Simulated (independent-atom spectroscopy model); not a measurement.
Simulated ion backscattering from a thin film (Rutherford cross sections with L'Ecuyer screening, mean atomic weights, no energy loss or resonances); ideal resolution, and atoms about as light as the ion give no peak. Conditions: 2 MeV ⁷Li ions, scattering angle 160°.

Task: Which composition gives this spectrum?

| energy (keV) | relative intensity |
| --- | --- |
| 1421 | 35.1 |
| 1535 | 19.4 |
| 1648 | 100.0 |

In this model the signal per atom, relative to the largest, is 0.351 for the peak at 1421, 0.582 for the peak at 1535, 1.00 for the peak at 1648.

A. Pr₂RhBr
B. Pr₃Rh₂Br
C. Pr₂Rh₃Br₂
D. Pr₃RhBr₃

Result: D. Assignments: 1421 Br, 1535 Rh, 1648 Pr. Intensity over signal per atom gives Br 35.1/0.351 ≈ 100, Rh 19.4/0.582 ≈ 33, Pr 100.0/1.00 ≈ 100, in the ratio 3 : 1 : 3.
